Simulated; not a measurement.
HgSe:
```yaml
crystal:
  lattice:
    - [4.56477, 0.00000, 0.00000]
    - [-2.28239, 3.95321, 0.00000]
    - [0.00000, 0.00000, 9.96403]
  atoms:
    - { symbol: Hg, position: [0.00000, 0.73691, 0.33333] }
    - { symbol: Hg, position: [0.26309, 0.26309, 0.00000] }
    - { symbol: Hg, position: [0.73691, 0.00000, 0.66667] }
    - { symbol: Se, position: [0.00000, 0.47829, 0.83333] }
    - { symbol: Se, position: [0.52171, 0.52171, 0.50000] }
    - { symbol: Se, position: [0.47829, 0.00000, 0.16667] }
```

Relaxed with PBE. Special points in fractions of this cell's reciprocal vectors: Γ (0.000, 0.000, 0.000); M (0.500, 0.000, 0.000); K (0.333, 0.333, 0.000); A (0.000, 0.000, 0.500); L (0.500, 0.000, 0.500); H (0.333, 0.333, 0.500).

**Question.** List the band energies nearest the valence-band maximum at these points for plane-wave PAW PBE.

**Answer.** In eV from the valence-band maximum; about four levels below and three above (degenerate sets whole), none deeper than 8.9 eV; points with the same levels are listed once.

| k | below | above |
|---|---|---|
| Γ | -1.22 -1.22 -0.11 -0.03 -0.03 | 1.18 2.90 2.90 |
| M | -1.67 -0.87 -0.65 -0.50 | 1.73 2.66 2.69 |
| K | -2.22 -2.22 -0.88 -0.65 -0.65 | 2.16 2.47 2.47 |
| A | -1.18 -1.18 -0.07 -0.07 0.00 | 1.97 1.97 2.79 |
| L | -1.59 -1.56 -0.59 -0.45 | 1.80 2.57 2.96 |
| H | -1.76 -1.53 -1.53 -0.57 | 2.58 2.97 2.97 |

Space group P3_221. The workflow started from a Materials Project entry (that database holds measured and hypothetical structures alike); the Crystallography Open Database copy checked does not list it. COD files the formula under space group No. 216, so this cell is another polymorph or a model. Whether it is the stable phase at ambient conditions was not checked. The cell was relaxed with PBE under the symmetry of its start; whether a distortion lowers the energy is not shown. A crystal of weakly bound chains computed without a dispersion correction: the cell and the soft elastic constants depend strongly on that. Spin–orbit coupling is left out wherever it is not named.

Potentials: the later of the program's two PAW sets.
